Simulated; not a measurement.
Cu2SnTe3 in space group Imm2 (No. 44; Cu on 4d, Sn on 2b, Te on 4d, Te on 2a), PBE (plane waves, PAW), all energies at zero smearing, with the estimated change up to a 700 eV cutoff added, with one set of potentials and settings (totals compare only within such a set). Cell of 6 atoms (2 Cu, 1 Sn, 3 Te): -40215.258 eV.

```json
[
 {"element": "Cu", "reference phase": "Fm-3m, 1 atoms in the cell", "E (eV/atom)": "-6625.1757"},
 {"element": "Sn", "reference phase": "Fd-3m, 2 atoms in the cell", "E (eV/atom)": "-6024.2128"},
 {"element": "Te", "reference phase": "P3_221, 3 atoms in the cell", "E (eV/atom)": "-6979.9590"}
]
```

Formation energy per atom, worked out: (-40215.258 − 2×(-6625.1757) − 1×(-6024.2128) − 3×(-6979.9590))/6 = -0.136 eV/atom (-13 kJ per mol of atoms), at 0 K, without zero-point energy or fitted corrections.

The workflow started from a Materials Project entry (that database holds measured and hypothetical structures alike); the Crystallography Open Database copy checked does not list it. Its standing as an ambient phase is unchecked. The PBE relaxation kept the symmetry of its start; its stability against distortions is not shown here. The run is not spin-polarised. The references are the lowest solids computed at this level, not always the standard phases. Scalar-relativistic: spin–orbit coupling is off unless named, which matters more the heavier the elements.

Potentials: the later of the program's two PAW sets.
